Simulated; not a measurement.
Ge:
```xyz
1
Lattice="2.7183 0.0000 0.0000 -1.3591 2.3541 0.0000 0.0000 0.0000 26.0000" Properties=species:S:1:pos:R:3 pbc="T T F"
Ge     0.0000     0.0000    13.0000
```
The layer is periodic in x and y and isolated along z.

In-plane strain on the r²SCAN+D4-relaxed layer, atoms relaxed; r²SCAN+D4 (plane waves, PAW). Strained cells keep their symmetry and size, so buckling under compression is not allowed; words on stability below refer to the unstrained layer. The k-mesh is 30×30×1 with 0.05 eV Gaussian smearing, which is coarse for this metal: the unstrained layer's Fermi level is -4.59 eV here and -4.66 eV in the density of states on a 42×42×1 mesh. Small changes of the work function, and the tensions at 1 % uniaxial strain, may therefore be mesh noise.

```json
[
 {"strain x / y (%)": "-4 / -4", "ΔE (meV/atom)": "62.7", "tension xx (N/m)": "-4.28", "tension yy (N/m)": "-4.28", "work function (eV)": "4.53"},
 {"strain x / y (%)": "-2 / -2", "ΔE (meV/atom)": "___", "tension xx (N/m)": "___", "tension yy (N/m)": "___", "work function (eV)": "4.53"},
 {"strain x / y (%)": "0 / 0", "ΔE (meV/atom)": "0.0", "tension xx (N/m)": "0.00", "tension yy (N/m)": "0.00", "work function (eV)": "4.59"},
 {"strain x / y (%)": "1 / 0", "ΔE (meV/atom)": "0.8", "tension xx (N/m)": "0.44", "tension yy (N/m)": "0.26", "work function (eV)": "4.62"},
 {"strain x / y (%)": "2 / 2", "ΔE (meV/atom)": "10.8", "tension xx (N/m)": "1.34", "tension yy (N/m)": "1.34", "work function (eV)": "4.65"},
 {"strain x / y (%)": "4 / 4", "ΔE (meV/atom)": "42.9", "tension xx (N/m)": "2.46", "tension yy (N/m)": "2.46", "work function (eV)": "4.69"}
]
```

Q: Some entries are withheld; supply them.

A: 
- -2 / -2, ΔE (meV/atom): 13.9
- -2 / -2, tension xx (N/m): -1.93
- -2 / -2, tension yy (N/m): -1.93

Space group P6/mmm (flat triangular-type). The layer was typed in or built on a layer type; whether it exists free-standing was not checked. It is flat by the symmetry kept. The cell was relaxed with r²SCAN+D4 under the symmetry of its start; whether a distortion lowers the energy is not shown.

Potentials: the later of the program's two PAW sets.
